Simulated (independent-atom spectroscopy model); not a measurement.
TiV₃O₈: electron backscattering and penetration

Material: TiV₃O₈, density 3.752 g/cm³ (from a DFT-relaxed cell). Simulated by single-scattering Monte Carlo in a thick homogeneous target (6000 tracks per energy, so values carry statistical noise): Dirac partial-wave elastic cross sections of free atoms and continuous slowing down by the Joy-Luo formula, without straggling or secondary electrons. Tracks are followed down to 3 % of the beam energy or 100 eV, whichever is larger.

Input settings:

```yaml
task: "sem"
elements: ["Ti", "V", "O"]
counts: [1, 3, 8]
density: 3.752   # g/cm^3
beam_energy: [2, 5, 25]   # keV
tilt: 60   # deg
```

Beam tilt 60° from the normal.

```
beam (keV)  backscatter coefficient  mean exit energy / beam energy  depth holding 99 % of tracks (nm)  median deposition depth (nm)  radius holding 90 % of exits (nm)
         2                     0.40                            0.69                                 47                            11                                 34
         5                     0.40                            0.71                                200                            53                                140
        25                     0.39                            0.73                               3100                           860                               2200
```

Run: 0.92 s of CPU time on 1 thread of Intel(R) Xeon(R) Processor @ 2.60GHz (shared host), peak memory 0.87 GiB.
